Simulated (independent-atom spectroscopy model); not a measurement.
Ion backscattering of EuZn₂Ge₂

Material: EuZn₂Ge₂, density 7.255 g/cm³ (from a DFT-relaxed cell). Simulated ion backscattering from a thin film (Rutherford cross sections with L'Ecuyer screening, mean atomic weights, no energy loss or resonances); ideal resolution, and atoms about as light as the ion give no peak.

Conditions: 1 MeV ⁴He ions, scattering angle 120°.

```tsv
energy (keV)	assignment	relative intensity	kinematic factor	cross section (b/sr)
832	Zn	45.9	0.8320	8.18
847	Ge	52.2	0.8475	9.31
924	Eu	100.0	0.9240	35.6
```
